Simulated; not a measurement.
**ZrV2: reading a single point**

```
V Zr
1.0
     0.00000    3.76967    3.76967
     3.76967    0.00000    3.76967
     3.76967    3.76967    0.00000
V Zr
4 2
Direct
  0.62500 0.62500 0.62500
  0.12500 0.62500 0.62500
  0.62500 0.62500 0.12500
  0.62500 0.12500 0.62500
  0.00000 0.00000 0.00000
  0.25000 0.25000 0.25000
```

Single point with PBE, no spin polarisation. Cutoff 420 eV, PAW datasets, 8×8×8 Γ-centred k mesh, fermi-dirac filling (width 0.1 eV).

Is the cell too large or too small?

The pressure is -8.3 GPa (compression positive), so with the atoms held at these fractions the cell would first shrink.

How is the charge shared?

Bader charges in e: Zr +0.84, V -0.42. In the mean Zr gives up most and V takes most.

Is it stable against the elements?

0.08 eV an atom against the elements' usual phases (free molecules for gases, crystals otherwise, with no correction for O₂ or N₂), so at this geometry it isn't bound against them. Relaxing would lower it.

Describe some of the short contacts.

V–V at 2.67 Å: least valence density 0.27 e/Å³ and ELF 0.25 there. V–Zr at 3.13 Å: least valence density 0.18 e/Å³ and ELF 0.27 there. Zr–Zr at 3.26 Å: least valence density 0.15 e/Å³ and ELF 0.19 there. These are pseudo-fields; inside the PAW spheres they differ from the all-electron ones.

Metal or insulator?

It is a metal, with about 15 states/eV a cell as the mean within 0.25 eV of the Fermi level, mostly V d (61 %) and Zr d (24 %).

Are the atoms at rest?

The forces vanish by the symmetry of the sites.

Origin: a database entry at a rescaled volume. Caveats: no spin polarisation, so a magnetic state may lie lower.

Cost: the run behind this (6 atoms in its input) took 54 s of wall time on one thread (processor not recorded). The program was a development build.
